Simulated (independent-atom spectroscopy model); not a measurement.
Simulated ion backscattering from a thin film (Rutherford cross sections with L'Ecuyer screening, mean atomic weights, no energy loss or resonances); ideal resolution, and atoms about as light as the ion give no peak. Conditions: 2 MeV ⁴He ions, scattering angle 170°.

Question: Every element of the compound shows at least one peak. Which elements are present, and in what ratio?

```tsv
energy (keV)	relative intensity
1527	48.1
1695	100.0
```

In this model the signal per atom, relative to the largest, is 0.412 for the peak at 1527, 1.00 for the peak at 1695.

Answer: Co₇Mo₆. Assignments: 1527 Co, 1695 Mo. Intensity over signal per atom gives Co 48.1/0.412 ≈ 120, Mo 100.0/1.00 ≈ 100, in the ratio 7 : 6.
